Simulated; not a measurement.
CsZn4P3:
```cif
data_CsP3Zn4
_chemical_formula_sum 'Cs1 Zn4 P3'
_space_group_name_H-M_alt 'P4/mmm'
_space_group_IT_number 123
_space_group_name_Hall '-P 4 2'
_cell_length_a 4.05734
_cell_length_b 4.05734
_cell_length_c 10.41865
_cell_angle_alpha 90.000
_cell_angle_beta 90.000
_cell_angle_gamma 90.000
loop_
_atom_site_label
_atom_site_type_symbol
_atom_site_symmetry_multiplicity
_atom_site_Wyckoff_symbol
_atom_site_fract_x
_atom_site_fract_y
_atom_site_fract_z
_atom_site_occupancy
Cs1 Cs 1 b 0.00000 0.00000 0.50000 1
Zn1 Zn 4 i 0.00000 0.50000 0.15095 1
P1 P 2 h 0.50000 0.50000 0.27286 1
P2 P 1 a 0.00000 0.00000 0.00000 1
```

Relaxed at zero pressure with plane-wave PAW r²SCAN.

Problem. The volume is lowered by 3 % and shape and atoms relax at that volume. What pressure results, and how do the axes share the change?

Solution. 1.4 GPa; a -0.8 %, b -0.8 %, c -1.5 %; the energy rises by 3 meV/atom.

Problem. The gap sampled on the k-mesh is 0.39 eV before. And after?

Solution. 0.40 eV.

Problem. Give the new structure.

Solution. 
Space group P4/mmm (No. 123); a = b = 4.027 Å, c = 10.260 Å, α = β = γ = 90.00°

```json
[
 {"atom": "Cs", "site": "1b", "symmetry": "4/mmm", "x": "0.0000", "y": "0.0000", "z": "0.5000"},
 {"atom": "Zn", "site": "4i", "symmetry": "2mm.", "x": "0.0000", "y": "0.5000", "z": "0.1526"},
 {"atom": "P", "site": "2h", "symmetry": "4mm", "x": "0.5000", "y": "0.5000", "z": "0.2769"},
 {"atom": "P", "site": "1a", "symmetry": "4/mmm", "x": "0.0000", "y": "0.0000", "z": "0.0000"}
]
```

The phase is kept; no other phase was compared at this pressure.

The first step of the workflow began from a Materials Project structure, measured or hypothetical; the Crystallography Open Database files this formula in space group No. 123, but the cells were not matched. Its standing as an ambient phase is unchecked. The cell was relaxed with r²SCAN under the symmetry of its start; whether a distortion lowers the energy is not shown. Scalar-relativistic: spin–orbit coupling is off unless named, which matters more the heavier the elements.

Potentials: the later of the program's two PAW sets.
